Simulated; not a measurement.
The relaxed structure here is a generated cell of SnTe: the first start was made by placing the elements on the sites of a structure type, and the end was not matched to a known phase here, so it may be hypothetical. Known forms of SnTe include space group No. 225.

One stationary structure of SnTe. Space group Amm2 (No. 38). These are PBE (plane waves to 420 eV, PAW, scalar-relativistic) values and carry that method's errors.

```xyz
6
Lattice="4.5533 0.0000 0.0000 0.0000 3.5425 7.2259 0.0000 -3.5425 7.2259" Properties=species:S:1:pos:R:3 pbc="T T T"
Sn     0.0000     0.0000     7.2839
Sn     0.0000    -1.8458     3.9071
Sn     0.0000     1.8458     3.9071
Te     0.0000     0.0000    13.5215
Te     2.2767     0.0000     5.1804
Te     2.2767     0.0000     9.5695
```

| Item | Value |
|---|---|
| Volume per atom | 38.85 Å³ |
| Band gap | zero (metallic) |
| Density of states at the Fermi level | about 0.067 states/eV/atom (0.05 eV Fermi–Dirac broadening, 10×8×8 k-mesh) |
| Shortest distances | Sn–Te 2.93 Å; Sn–Sn 3.39 Å |
| k-mesh | 10×8×8 |

Band energies at high-symmetry points (eV from the Fermi level; labels of this space group; no spin-orbit coupling), from −5 eV up to 3.7 eV:

| point | energies |
|---|---|
| Γ | -3.62 -3.44 -3.33 -1.74 -1.69 -1.00 -0.75 -0.27 -0.23 -0.11 0.83 1.41 1.42 2.55 3.19 |
| Y | -3.02 -3.00 -2.98 -2.40 -2.16 -1.72 -1.12 -0.69 -0.22 1.10 1.40 1.41 1.64 2.30 2.57 3.06 |
| C0 | -2.89 -2.86 -2.68 -2.48 -2.30 -1.49 -1.17 -0.80 -0.48 0.76 1.27 1.66 1.87 2.25 2.63 2.81 3.20 |
| Σ0 | -2.89 -2.86 -2.68 -2.48 -2.30 -1.49 -1.17 -0.80 -0.48 0.76 1.27 1.66 1.87 2.25 2.63 2.81 3.20 |
| Z | -4.06 -3.38 -2.64 -2.60 -2.06 -1.59 -1.17 0.34 0.95 1.59 1.76 2.02 3.41 3.56 |
| A0 | -4.00 -3.23 -3.19 -2.66 -2.53 -1.85 -1.38 -1.27 -1.02 0.36 0.97 2.13 2.19 2.79 2.93 3.54 |
| E0 | -4.00 -3.23 -3.19 -2.66 -2.53 -1.85 -1.38 -1.27 -1.02 0.36 0.97 2.13 2.19 2.79 2.93 3.54 |
| T | -3.59 -3.44 -3.39 -2.83 -2.77 -2.22 -1.63 -1.38 -1.38 0.44 1.58 2.51 2.65 2.77 2.93 |

No spin polarisation in the result.

The run could not lose the symmetry of its start, so the end can be a saddle point.

It was reached from a disturbed copy of a P6/mmm (No. 191) cell (AFLOW prototype AB_hP6_191_f_ad (B35, as in CoSn)), against which it lies -0.07 eV/atom.
